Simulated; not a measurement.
Phonons of a relaxed structure of Pd by density-functional perturbation theory (low response-accuracy setting, no LO–TO term) at Γ and zone-boundary points with q components 0 or ½ of the primitive reciprocal vectors. Level of theory: r2SCAN (plane waves to 500 eV, PAW, scalar-relativistic). Γ-centred k-mesh 20×20×20, Fermi–Dirac smearing 0.05 eV. The values are rounded to 5 cm⁻¹; in metals and narrow-gap cells they move by 10 % and more with mesh and smearing.

```
CELL_PARAMETERS angstrom
      0.00000     1.95417     1.95417
      1.95417     0.00000     1.95417
      1.95417     1.95417     0.00000
ATOMIC_POSITIONS crystal
  Pd 0.50000 0.50000 0.50000
```

Space group Fm-3m (No. 225), fcc (Cu type).

Question: Is this structure dynamically stable at those wavevectors?

Answer: No instability shows at these points (nothing beyond 15i cm⁻¹, the threshold used here). Other wavevectors were not sampled, so this does not prove stability.

Question: Give the phonon wavenumbers.

Answer: 
```
q            wavenumbers (cm⁻¹; i marks imaginary)
-----------  -------------------------------------
Γ                                           0 (×3)
L (½, 0, 0)                          110 (×2), 225
X (½, ½, 0)                          150 (×2), 215
```

The run was held non-spin-polarised, so whether r2SCAN would give Pd a magnetic moment was not tested.
